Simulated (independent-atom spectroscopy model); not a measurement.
# X-ray reflectivity of MoS₂ / CdTe / Ta / GaAs

Calculated: specular X-ray reflectivity by Parratt recursion with Névot-Croce roughness and Henke factors; no beam divergence or background; θ is the grazing angle of incidence, not 2θ. Photon energy 10000 eV; layers from the top.

| layer | density (g/cm³) | thickness (nm) | roughness of its top (nm) |
| --- | --- | --- | --- |
| MoS₂ | 4.95 | 8.63 | 0.79 |
| CdTe | 5.5 | 2.13 | 0.52 |
| Ta | 15.75 | 38.3 | 0.31 |
| GaAs | 5.32 | substrate | 0.76 |

(θ (°), log₁₀ R): (0.070, -0.01), (0.090, -0.01), (0.110, -0.02), (0.130, -0.02), (0.150, -0.02), (0.170, -0.03), (0.190, -0.04), (0.210, -0.05), (0.230, -0.06), (0.250, -0.08), (0.270, -0.12), (0.290, -0.20), (0.310, -0.34), (0.330, -0.54), (0.350, -0.63), (0.370, -0.62), (0.390, -0.68), (0.410, -0.80), (0.430, -0.96), (0.450, -1.11), (0.470, -1.36), (0.490, -1.52), (0.510, -1.80), (0.530, -2.25), (0.550, -2.38), (0.570, -2.44), (0.590, -2.60), (0.610, -2.63), (0.630, -2.29), (0.650, -2.19), (0.670, -2.35), (0.690, -2.34), (0.710, -2.22), (0.730, -2.35), (0.750, -2.64), (0.770, -2.62), (0.790, -2.63), (0.810, -2.95), (0.830, -3.46), (0.850, -3.39), (0.870, -3.23), (0.890, -3.26), (0.910, -3.49), (0.930, -3.50), (0.950, -3.14), (0.970, -3.03), (0.990, -3.20), (1.010, -3.32), (1.030, -3.16), (1.050, -3.14)

The reflectivity stays below one half from 0.31° on. Away from its ends the grid shows 5 minima deeper than 0.02 in log₁₀ R, and log₁₀ R is -3.1 at 1.05°. Above the critical angle this step would barely resolve the fastest fringes.
